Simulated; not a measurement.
Input:

Input:
```yaml
crystal:
  lattice:
    - [0.0, 2.6627508433, 2.6627508433]
    - [2.6627508433, 0.0, 2.6627508433]
    - [2.6627508433, 2.6627508433, 0.0]
  atoms:
    - { symbol: Ca, position: [0.0, 0.0, 0.0] }
    - { symbol: F, position: [0.75, 0.75, 0.75] }
    - { symbol: F, position: [0.25, 0.25, 0.25] }
kpoints:
  mp_grid: { grid: [9, 9, 9] }
basis: { xc_grid: 2 }
hamiltonian:
  xc: lda
  pseudopotentials: { paw: { folder: ./paw }, kind: paw }
scf:
  occupations: { method: gaussian, width: 0.01 }
relax:
  f_tol: 0.002
  max_steps: 60
  cell: { stress_tol: 0.015 }
output: { eigenvalues: true }
```

Output (shortened):

```
Pseudopotential: Ca, paw, valence charge 10
Pseudopotential: F, paw, valence charge 7
Functional definition: SPW92
Crystal: 3 atoms, lattice volume = 37.759 Å³
Basis set: ecut = 420 eV, 725 PW (Γ), exchange–correlation on 54×54×54 points (8 copies of the dense FFT grid, shifted against one another)
Bands: 16, of which v1, the nominal top of the filled ones, is band 12 counted from 1 (11 counted from 0)
Symmetry: 48 space group operations
Space group: Fm-3m (ITA 225), of the structure as read, at distance tolerance 3.4e-5 Å
k-points: 35 of 729
SCF iter   1: F=—  HF=-3370.017182 eV  |F-HF|=—  |Δ(HF+E_count)|=         —  Δρ=1.77e-1  dr2=1.12e1  ethr=3.10e-3  ⟨swp⟩=6.6  Hψ=3566  notcnv=0
preconditioner: auto → none
SCF iter   2: F=—  HF=-3366.748413 eV  |F-HF|=—  |Δ(HF+E_count)|=    3.27e0  Δρ=4.45e-2  dr2=3.96e-1  ethr=3.10e-3  ⟨swp⟩=4.0  Hψ=1614  notcnv=0
SCF iter   3: F=—  HF=-3366.658596 eV  |F-HF|=—  |Δ(HF+E_count)|=   8.98e-2  Δρ=1.09e-2  dr2=2.75e-2  ethr=1.65e-3  ⟨swp⟩=2.0  Hψ=914  notcnv=0
SCF iter   4: F=—  HF=-3366.664817 eV  |F-HF|=—  |Δ(HF+E_count)|=   6.22e-3  Δρ=1.66e-3  dr2=9.10e-4  ethr=1.15e-4  ⟨swp⟩=3.1  Hψ=1089  notcnv=0
SCF iter   5: F=—  HF=-3366.665173 eV  |F-HF|=—  |Δ(HF+E_count)|=   3.56e-4  Δρ=2.17e-4  dr2=8.34e-6  ethr=3.79e-6  ⟨swp⟩=2.3  Hψ=1144  notcnv=0
SCF iter   6: F=—  HF=-3366.665176 eV  |F-HF|=—  |Δ(HF+E_count)|=   3.61e-6  Δρ=3.88e-5  dr2=5.58e-7  ethr=3.47e-8  ⟨swp⟩=2.0  Hψ=977  notcnv=0
SCF iter   7: F=-3366.665176 eV  HF=-3366.665176 eV  |F-HF|=1.91e-8  |Δ(HF+E_count)|=   2.02e-7  Δρ=6.65e-6  dr2=2.07e-8  ethr=4.17e-10  ⟨swp⟩=5.2  Hψ=2648  notcnv=0
SCF 1 converged in 7 iterations: F = -3366.665176 eV  dr2 = 2.07e-8
relax step   1: F+E_penalty+E_count = -3366.66517616 eV  Δ(F+E_penalty+E_count) = +0.000e0 eV  max|allowed force component| = 7.710e-18 eV/Å  Δτ_max = 0.0000 Å  P = -0.008 GPa  Ω = 37.759 Å³  (7 SCF iters, dr2 threshold 1.00e-7 eV, accepted)
Crystal: 3 atoms, lattice volume = 37.759 Å³
iter 1 solved again at ethr=9.90e-7 eV; its pass at ethr=3.10e-3 eV (dr2=2.38e-4 eV) is discarded
SCF iter   1: F=—  HF=-3366.665176 eV  |F-HF|=—  |Δ(HF+E_count)|=         —  Δρ=7.25e-6  dr2=2.52e-8  ethr=9.90e-7  ⟨swp⟩=2.1  Hψ=4807  notcnv=0
preconditioner: auto → none
SCF iter   2: F=—  HF=-3366.665176 eV  |F-HF|=—  |Δ(HF+E_count)|=   4.33e-7  Δρ=5.81e-6  dr2=6.27e-9  ethr=1.05e-10  ⟨swp⟩=3.0  Hψ=1106  notcnv=0
SCF iter   3: F=—  HF=-3366.665176 eV  |F-HF|=—  |Δ(HF+E_count)|=   1.75e-9  Δρ=8.62e-7  dr2=2.27e-10  ethr=2.61e-11  ⟨swp⟩=2.0  Hψ=778  notcnv=0
SCF iter   4: F=—  HF=-3366.665176 eV  |F-HF|=—  |Δ(HF+E_count)|=  9.09e-11  Δρ=3.01e-7  dr2=2.09e-11  ethr=1.00e-12  ⟨swp⟩=1.8  Hψ=647  notcnv=0
SCF iter   5: F=-3366.665176 eV  HF=-3366.665176 eV  |F-HF|=4.55e-13  |Δ(HF+E_count)|=  7.28e-12  Δρ=2.68e-8  dr2=7.27e-14  ethr=1.00e-12  ⟨swp⟩=5.0  Hψ=2178  notcnv=0
SCF 2 converged in 5 iterations: F = -3366.665176 eV  dr2 = 7.27e-14
relax step   2: F+E_penalty+E_count = -3366.66517617 eV  Δ(F+E_penalty+E_count) = -1.070e-8 eV  max|allowed force component| = 5.397e-18 eV/Å  Δτ_max = 0.0000 Å  P = -0.008 GPa  Ω = 37.759 Å³  stress off target by 7.57e-3 GPa  SCF on the basis re-selected at …
basis re-selected at this cell: Δ(F+E_penalty+E_count) = -1.070e-8 eV, ΔP = +0.000 GPa vs the last step
the relaxation is at rest under the 48 symmetry operations that the run kept from its start: a minimum is not shown …
SCF converged after 5 iterations
Stability not checked: this state was not tested for a lower state beside it, because too few of the mixer's solves of this state at the end of the SCF gave a …
Free energy (F): -3366.665176 eV
Harris-Foulkes:  -3366.665176 eV  (|F-HF|=4.55e-13)
Internal energy: -3366.665176 eV  (E = F + TS)
E sigma→0 (E₀):  -3366.665176 eV
Fermi energy:    7.343693 eV
--- Per-component energies (eV) ---
  E_band       = -173.702992
  E_kinetic    = 650.176242
  E_local      = -1737.742197  (includes V_loc(G=0)·N_el)
  E_nonlocal   = 272.361772
  E_hartree    = 609.311954
  E_xc         = -278.947814
  E_vxc        = -355.807482  (∫ρ·V_xc dr)
  E_paw        = -1207.080321  (= ΣΔE_a)
  E_vpaw       = -221.316669  (= ΣTr[D̂ρ^β])
  E_aug_tail   = 0.001427  (compensation charges beyond the density's cutoff)
  E_ewald      = -1675.255908
  E_core_change = 0.509669  (= ΣΔE_core)
  E_smearing   =  0.000000  (= −TS)
  E_closure    = 0.000000  (closes the sum)
  Σ components = -3366.665176   (vs F -3366.665176, Δ=0.00e0)
  [band-id]    e_kinetic+e_local+e_nonlocal+2·e_hartree+e_vxc+e_vpaw+e_augmentation_tail = -173.702999   (vs E_band -173.702992, Δ=-7.71e-6)
--- Forces (eV/Å), atoms counted from 1 ---
  atom   1  Ca     0.00000000     0.00000000     0.00000000
  atom   2  F      0.00000000     0.00000000     0.00000000
  atom   3  F      0.00000000     0.00000000     0.00000000
  max |Σ_I F_I| component: 6.94e-18 eV/Å
--- Stress (GPa, compression-positive) ---
       -0.007569       0.000000       0.000000
        0.000000      -0.007569       0.000000
        0.000000       0.000000      -0.007569
  P = ⅓ Tr σ = -0.0076 GPa (-0.076 kbar)
--- Band table (eV; the first three rows and the last of 35) ---
  k-point 0: bands = ["-31.5129", "-16.0712", "-15.1320", "-12.6935", "-12.6935", "-12.6935", "1.2481", "1.2481", "1.2481", "3.3926", "3.3926", "3.3926", "11.0435", "12.9860", "12.9860", "15.4661"]
  k-point 1: bands = ["-31.5064", "-16.1160", "-15.1721", "-12.7009", "-12.7009", "-12.6244", "1.3133", "1.3133", "1.3745", "3.2269", "3.3272", "3.3272", "11.3795", "13.0194", "13.0194", "15.3260"]
  k-point 2: bands = ["-31.4900", "-16.2037", "-15.3030", "-12.7195", "-12.7195", "-12.4412", "1.4876", "1.4876", "1.6879", "2.8580", "3.1585", "3.1585", "12.1687", "13.1014", "13.1014", "15.0643"]
  k-point 34: bands = ["-31.4403", "-16.1794", "-15.9909", "-12.8464", "-12.3606", "-12.1911", "1.1431", "1.3573", "2.3845", "2.6319", "3.3326", "3.5066", "12.1158", "13.6648", "13.9338", "14.0956"]
--- Relaxed structure (1 steps of the walk, 1 accepted, 1 SCFs on fresh bases) ---
  F+E_penalty+E_count = -3366.66517617 eV   max|allowed force component| = 5.397e-18 eV/Å   (the final SCF, on the basis selected at the relaxed cell)
  cell:  # Å, volume = 37.7591 Å³
    - [0.0, 2.6627508433, 2.6627508433]
    - [2.6627508433, 0.0, 2.6627508433]
    - [2.6627508433, 2.6627508433, 0.0]
  atoms:
    - { symbol: Ca, position: [0.0, 0.0, 0.0] }
    - { symbol: F, position: [0.75, 0.75, 0.75] }
    - { symbol: F, position: [0.25, 0.25, 0.25] }
```

Cost: around 1.6 core-seconds (rough) on shared cores.

Symmetry was held in the LDA relaxation.

Potentials: the earlier of the program's two PAW sets. The files were generated under PBE; for other functionals the program regenerates the frozen cores, and for LDA and PBEsol the local potential too.

The program is a plane-wave DFT code.
